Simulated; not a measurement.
## CsCl-type PaIn

Method: PBE, scalar-relativistic; collinear spin; PAW, 420 eV, 10×10×10 k-mesh, Gaussian smearing of 0.05 eV. The datasets are the program's generated set soft_2.

```
CELL_PARAMETERS angstrom
3.76474 0.00000 0.00000
0.00000 3.76474 0.00000
0.00000 0.00000 3.76474
ATOMIC_POSITIONS crystal
Pa 0.00000 0.00000 0.00000
In 0.50000 0.50000 0.50000
```

The cell came from substitution into a structure type; no database entry of this phase was matched, which doesn't show that none exists.

Magnetic state: ferromagnetic, site spin moments Pa 1.03 μB.

Cell and atoms are those of this level's equilibrium.

The cell has space group Pm-3m (read at 0.01 Å). In it the stress is 0.01, 0.01, 0.01, 0.00, 0.00, 0.00 GPa and the largest force component 0.000 eV/Å. Each change below starts from this cell, without further relaxation. Stress is in GPa, positive in compression, in the order xx, yy, zz, yz, xz, xy; energies are counted from the cell above and are free energies with the smearing's entropy, which match forces and stress in a metal.

What happens when atom 1 (Pa) is moved by 0.02 Å along z?

The energy changes by 0.8 meV per cell, and the force on it along the shift is -0.084 eV/Å (−F/u = 4.20 eV/Å²). Stress: 0.03, 0.03, 0.01, 0.00, 0.00, 0.00.
| atom | Fx (eV/Å) | Fy | Fz |
| --- | --- | --- | --- |
| Pa1 | 0.000 | 0.000 | -0.084 |
| In2 | 0.000 | 0.000 | 0.084 |

What happens when atom 2 (In) is moved by 0.02 Å along x?

The energy changes by 0.8 meV per cell, and the force on it along the shift is -0.084 eV/Å (−F/u = 4.20 eV/Å²). Stress: 0.01, 0.03, 0.03, 0.00, 0.00, 0.00.
| atom | Fx (eV/Å) | Fy | Fz |
| --- | --- | --- | --- |
| Pa1 | 0.084 | 0.000 | 0.000 |
| In2 | -0.084 | 0.000 | 0.000 |

What stress follows from an engineering strain of 2 % in yz, atoms carried along?

0.01, 0.04, 0.04, -0.82, 0.00, 0.00 GPa; the energy changes by 2.8 meV per cell.
The change of the stress over the strain gives a clamped-atom stiffness of about 41 GPa for this component.
In a harmonic crystal the energy would rise by V(½Cε² − σ₀ε), with σ₀ the stress of the unstrained cell, = 2.7 meV, which matches.

What stress follows from an engineering strain of -2 % in xz, atoms carried along?

0.04, 0.01, 0.04, 0.00, 0.82, 0.00 GPa; the energy changes by 2.8 meV per cell.
The change of the stress over the strain gives a clamped-atom stiffness of about 41 GPa for this component.
In a harmonic crystal the energy would rise by V(½Cε² − σ₀ε), with σ₀ the stress of the unstrained cell, = 2.7 meV, which matches.

The equation of state at this level isn't smooth, a sign that the magnetic state shifts with volume and isn't converged in the mesh. For elements this heavy, spin–orbit coupling would shift levels and gaps; it isn't included here. The run wasn't fully tested for a lower electronic state. Site moments are of spin, integrated over atomic spheres. The moments were started parallel, and the real magnetic order may be another.

Timing: 12 of the runs behind this (inputs of 2 atoms) needed 7.2 to 42 s of wall time each (median 9 s), on 2 threads (processor not recorded). The program was a development build.
